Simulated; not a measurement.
Sn3Ge:
```xyz
4
Lattice="4.4724 0.0000 0.0000 0.0000 4.4724 0.0000 0.0000 0.0000 6.3467" Properties=species:S:1:pos:R:3 pbc="T T T"
Ge     0.0000     0.0000     0.0000
Sn     2.2362     0.0000     1.4837
Sn     2.2362     2.2362     3.1734
Sn     0.0000     2.2362     4.8630
```

Relaxed with PBEsol. Special points in fractions of this cell's reciprocal vectors: Γ (0.000, 0.000, 0.000); X (0.000, 0.500, 0.000); M (0.500, 0.500, 0.000); Z (0.000, 0.000, 0.500); R (0.000, 0.500, 0.500); A (0.500, 0.500, 0.500).

**Question.** List the band energies nearest the Fermi level at these points for PBEsol in a plane-wave PAW code.

**Answer.** In eV from the Fermi level; about four levels below and three above (degenerate sets whole), none deeper than 8.9 eV; points with the same levels are listed once.

```csv
k,below,above
Γ,-7.42 -2.44 -2.44 -0.83,0.17 0.24 0.24
X,-3.10 -2.91 -1.40 -0.78,1.24 2.13 4.07
M,-2.51 -2.41 -2.41 -2.28,0.65 0.92 0.98 0.98
Z,-1.83 -1.83 -1.20 -1.20,0.99 0.99 2.20
R,-1.03 -1.02 -0.68 -0.30,0.33 3.25 3.39
A,-3.08 -3.01 -3.01 -3.01,3.49 3.55 3.55
```

Space group P-4m2. The start of the workflow was typed in or built on a structure type; neither database checked (COD, Materials Project) lists it. Whether it is the stable phase at ambient conditions was not checked. Symmetry was held in the PBEsol relaxation; of distortions, only those at the zone centre were tested. Scalar-relativistic: spin–orbit coupling is off unless named, which matters more the heavier the elements.

Potentials: the earlier of the program's two PAW sets. The files were generated under PBE; for other functionals the program regenerates the frozen cores, and for LDA and PBEsol the local potential too.
